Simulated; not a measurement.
Data:

Starting cell, FeS$_{2}$ (marcasite type, space group Pnnm):

```yaml
crystal:
  lattice:
    - [4.36732, 0.00000, 0.00000]
    - [0.00000, 5.33312, 0.00000]
    - [0.00000, 0.00000, 3.34446]
  atoms:
    - { symbol: Fe, position: [0.00000, 0.00000, 0.00000] }
    - { symbol: Fe, position: [0.50000, 0.50000, 0.50000] }
    - { symbol: S, position: [0.20715, 0.37442, 0.00000] }
    - { symbol: S, position: [0.70715, 0.12558, 0.50000] }
    - { symbol: S, position: [0.29285, 0.87442, 0.50000] }
    - { symbol: S, position: [0.79285, 0.62558, 0.00000] }
```

In this cell atom 4 (S, nearest neighbour Fe at 2.192 Å; its periodic images, 3.3 Å or more away, move with it) is moved by s towards the nearest neighbour, unit vector (-0.413, 0.911, 0.000); all other atoms and the cell stay fixed.

Level of theory: PBEsol (plane waves to 420 eV, PAW, scalar-relativistic). k mesh 6×5×8 (Γ-centred), Fermi-Dirac smearing 0.05 eV. Energies are smeared free energies. Left out: 1 of 11 points, with atoms too close for the PAW data. FeS2 is run without spin polarisation. FeS2 was relaxed with its symmetry unable to fall. Relaxed FeS2 has the space group of a phase filed in the COD or a table of measured cells, and wasn't matched to it further. ΔE is measured from the undisplaced structure.

The scan covers s from -0.440 to 0.352 Å in 10 points.

Problem. Is the energy the same for displacements of ±0.352 Å, and if not, which side lies higher?

Solution. Not even: the positive side lies higher at ±0.352 Å. With its periodic images moving along, the atom's site symmetry in this cell is m.

Problem. What is the energy change at s = 0.352 Å?

Solution. 1413 meV/cell.

Problem. What force acts on the atom along the line at s = -0.440 Å?

Solution. 6.48 eV/Å.

(For displaced atoms, the force is minus the slope of the energy, and its curvature is a force constant, which sets phonon frequencies.)
